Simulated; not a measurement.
Ga$_{2}$Se$_{3}$ in space group Cc (No. 9; Pearson symbol mS20) under volume change, plane-wave PAW PBEsol, shape and atoms relaxed at each volume.

```
V (Å³/atom)  E − E(relaxed) (meV/atom)     P (GPa)  gap on the k-mesh (eV)
-----------  -------------------------  ----------  ----------------------
22.142                            25.5        4.17                    1.17
22.872                      (withheld)  (withheld)              (withheld)
23.602                      (withheld)  (withheld)              (withheld)
24.332                             0.0        0.00                    1.08
25.062                             2.1       -0.89                    1.06
25.792                             7.9       -1.61                    1.04
26.521                            16.6       -2.19                    1.03
```

Problem. Fill in the missing entries.

Solution. 
- 23.602, E − E(relaxed) (meV/atom): 2.4
- 23.602, P (GPa): 1.11
- 23.602, gap on the k-mesh (eV): 1.10
- 22.872, E − E(relaxed) (meV/atom): 10.5
- 22.872, P (GPa): 2.47
- 22.872, gap on the k-mesh (eV): 1.13

Problem. What does a third-order Birch–Murnaghan fit give for V₀, B₀ and B′?

Solution. V₀ = 24.33 Å³/atom, B₀ = 33.1 GPa, B′ = 6.1.

Problem. How does the gap respond to pressure near equilibrium?

Solution. dE_g/d ln V ≈ -0.7 eV, so dE_g/dP = −(dE_g/d ln V)/B₀ ≈ 22 meV/GPa (for the gap sampled on this mesh).

The first step of the workflow began from a Materials Project structure, measured or hypothetical; the Crystallography Open Database files this formula in space group No. 9, but the cells were not matched. Whether it is the stable phase at ambient conditions was not checked. Symmetry was held in the PBEsol relaxation; its stability against distortions is not shown here. Scalar-relativistic: spin–orbit coupling is off unless named, which matters more the heavier the elements.

Potentials: the later of the program's two PAW sets.
